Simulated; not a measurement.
Eu:
```
CELL_PARAMETERS angstrom
     -2.19181     2.19181     2.19181
      2.19181    -2.19181     2.19181
      2.19181     2.19181    -2.19181
ATOMIC_POSITIONS crystal
  Eu 0.00000 0.00000 0.00000
```
Starting moments (μB, in the order of the atoms Eu): 7.3.

Relaxed with PBE. Special points in fractions of this cell's reciprocal vectors: Γ (0.000, 0.000, 0.000); H (0.500, -0.500, 0.500); N (0.000, 0.000, 0.500); P (0.250, 0.250, 0.250).

Q: List the band energies nearest the Fermi level at these points for DFT-PBE with PAW potentials.

A: In eV from the Fermi level; about four levels below and three above (degenerate sets whole), none deeper than 8.9 eV; points with the same levels are listed once.

```json
[
 {"k": "Γ ↑", "below": "-0.40 -0.40 -0.40 -0.36", "above": "1.83 1.83 1.83"},
 {"k": "H ↑", "below": "-0.52 -0.52 -0.52 -0.36 -0.36 -0.36", "above": "5.04 5.04 5.04"},
 {"k": "N ↑", "below": "-0.42 -0.41 -0.40 -0.38", "above": "0.43 0.84 3.45"},
 {"k": "P ↑", "below": "-0.49 -0.49 -0.49 -0.42 -0.42 -0.42", "above": "0.08 0.08 0.08"},
 {"k": "Γ ↓", "below": "-3.62", "above": "2.82 2.82 2.82"},
 {"k": "H ↓", "below": "-0.34 -0.34", "above": "3.85 3.85 3.85"},
 {"k": "N ↓", "below": "-0.96", "above": "1.30 1.56 3.79"},
 {"k": "P ↓", "below": "–", "above": "0.90 0.90 0.90"}
]
```

Space group Im-3m (bcc (W type)). Symmetry was held in the PBE relaxation. The final state is ferromagnetic, chosen from 3 collinear starts compared on coarse meshes (ties went to the first, and starts can fall back to one state), not a proven ground state. Textbook magnetic order: helical. The 4f shell is in the valence, and the state reached may lie above the lowest one. No Hubbard U is applied. Scalar-relativistic: spin–orbit coupling is off unless named, which matters more the heavier the elements.

Potentials: the later of the program's two PAW sets.
